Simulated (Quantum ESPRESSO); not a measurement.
Field gradients of YScO3 from the PAW reconstruction of the field gradient on a scalar-relativistic PBE ground state (a modified build of Quantum ESPRESSO, JTH datasets), 22.5 Ha, k-mesh 7×7×2 through Γ:

```yaml
crystal:
  lattice:
    - [3.62650, 0.00000, 0.00000]
    - [-1.81325, 3.14064, 0.00000]
    - [0.00000, 0.00000, 12.19536]
  atoms:
    - { symbol: Y, position: [0.00000, 0.00000, 0.50000] }
    - { symbol: Y, position: [0.00000, 0.00000, 0.00000] }
    - { symbol: Sc, position: [0.66667, 0.33333, 0.75000] }
    - { symbol: Sc, position: [0.33333, 0.66667, 0.25000] }
    - { symbol: O, position: [0.66667, 0.33333, 0.58127] }
    - { symbol: O, position: [0.33333, 0.66667, 0.41873] }
    - { symbol: O, position: [0.33333, 0.66667, 0.08127] }
    - { symbol: O, position: [0.66667, 0.33333, 0.91873] }
    - { symbol: O, position: [0.00000, 0.00000, 0.75000] }
    - { symbol: O, position: [0.00000, 0.00000, 0.25000] }
```
The cell was made here from a computed Materials Project entry: strained by -2 % along the unique axis and by +1 % across it, atoms relaxed (PBE without dispersion, pw.x of Quantum ESPRESSO, symmetry kept). The parent is YScO3 in P6₃/mmc; whether this form has been observed was not checked. Stability against distortions was not tested. The run has no spin polarisation.

Vzz is the sum of three terms, each taken along its main axis: the smooth valence density, the ions (nucleus and frozen core) with the augmentation charges of all other spheres, and the all-electron minus smooth density in the atom's own sphere. The split hangs on the datasets.  Cores are frozen. Against all-electron runs on small test molecules, this scheme's |Vzz| missed by −11 % on Sc, −2 to +6 % on O. Y had no test against all-electron runs.

```
site                   smooth valence density  ions and other spheres  own sphere  Vzz (a.u.)
---------------------  ----------------------  ----------------------  ----------  ----------
Y (atoms 1, 2)                          0.166                  -0.159           …           …
Sc (atoms 3, 4)                        -0.161                   0.152           …           …
O1 (atoms 5, 6, 7, 8)                  -0.083                   0.067           …           …
O2 (atoms 9, 10)                        0.048                  -0.114           …           …
```

Problem. What belongs in the gaps?

Solution. 
- Y (atoms 1, 2), own sphere: 1.226
- Y (atoms 1, 2), Vzz (a.u.): 1.234
- Sc (atoms 3, 4), own sphere: -0.712
- Sc (atoms 3, 4), Vzz (a.u.): -0.720
- O1 (atoms 5, 6, 7, 8), own sphere: -0.079
- O1 (atoms 5, 6, 7, 8), Vzz (a.u.): -0.095
- O2 (atoms 9, 10), own sphere: -0.189
- O2 (atoms 9, 10), Vzz (a.u.): -0.254
